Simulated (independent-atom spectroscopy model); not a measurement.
Calculated for a thin film: kinematic factor at the mean atomic weight, Rutherford cross section in the laboratory frame with L'Ecuyer screening, area = atoms × cross section. Energy loss, isotope splitting and nuclear resonances are left out, resolution is ideal, and atoms about as light as the ion give no peak. Conditions: 1.5 MeV ⁴He ions, scattering angle 150°.

Q: Which composition gives this spectrum?

| energy (keV) | relative intensity |
| --- | --- |
| 1317 | 38.3 |
| 1345 | 100.0 |

In this model the signal per atom, relative to the largest, is 0.767 for the peak at 1317, 1.00 for the peak at 1345.

A. BaIn
B. BaIn₄
C. BaIn₂
D. Ba₂In

A: D. Assignments: 1317 In, 1345 Ba. Intensity over signal per atom gives In 38.3/0.767 ≈ 50, Ba 100.0/1.00 ≈ 100, in the ratio 1 : 2.
